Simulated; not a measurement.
Values for one crystal, relaxed and computed with PBEsol in a plane-wave PAW code; other levels are named.

| Quantity | Value |
|---|---|
| Volume per atom | 19.71 Å³ |
| Electronic character | metallic (no gap) |
| Mechanical stability | unstable (C has a negative eigenvalue) |
| Density of states at the Fermi level | 0.50 states/eV per atom (mean over ±0.08 eV) |
| Elastic constants (relaxed ions, GPa) | C11 = 153, C12 = 15.2, C44 = -21.0 |
| Pressure derivative B′ | 4.2 |
| Bulk modulus (Birch–Murnaghan fit) | 61.2 GPa |

Pick the material that matches.
A. Ir, simple cubic
B. Be, hcp (Mg type)
C. Al, simple cubic
D. Cr, diamond

C, Al, simple cubic

Space group Pm-3m (simple cubic). The start of the workflow was typed in or built on a structure type; neither database checked (COD, Materials Project) lists it. It is not the phase usual at ambient conditions (space group No. 225). The PBEsol relaxation kept the symmetry of its start. As this level gives no gap, shear constants depend on the k-mesh and smearing (Fermi–Dirac, 0.1 eV here).

Potentials: the earlier of the program's two PAW sets. The files were generated under PBE; for other functionals the program regenerates the frozen cores, and for LDA and PBEsol the local potential too.
